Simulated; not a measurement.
Here is the system:

EuO:
```cif
data_EuO
_chemical_formula_sum 'Eu1 O1'
_space_group_name_H-M_alt 'P 1'
_space_group_IT_number 1
_cell_length_a 3.51300
_cell_length_b 3.51300
_cell_length_c 3.51300
_cell_angle_alpha 60.000
_cell_angle_beta 60.000
_cell_angle_gamma 60.000
loop_
_space_group_symop_operation_xyz
  'x, y, z'
loop_
_atom_site_label
_atom_site_type_symbol
_atom_site_fract_x
_atom_site_fract_y
_atom_site_fract_z
_atom_site_occupancy
Eu1 Eu 0.00000 0.00000 0.00000 1
O1 O 0.50000 0.50000 0.50000 1
```
The run is spin-polarised.

This is the PBEsol-relaxed structure.

**Question.** All from PBEsol in a plane-wave PAW code, unless another level is named. Predict the Bader charges.

**Answer.** Eu +1.41, O -1.41 e.

Space group Fm-3m (rock salt). The cell was relaxed with PBEsol under the symmetry of its start. Spin order of the final state: ferromagnetic, chosen from 3 collinear starts compared on coarse meshes (ties went to the first, and starts can fall back to one state), not a proven ground state. Textbook magnetic order: ferromagnetic. The 4f shell is in the valence, and the state reached may lie above the lowest one. No Hubbard U is applied, and the charges belong to a metallic state, whereas real EuO is a semiconductor. Scalar-relativistic: spin–orbit coupling is off unless named, which matters more the heavier the elements.

Potentials: the later of the program's two PAW sets.
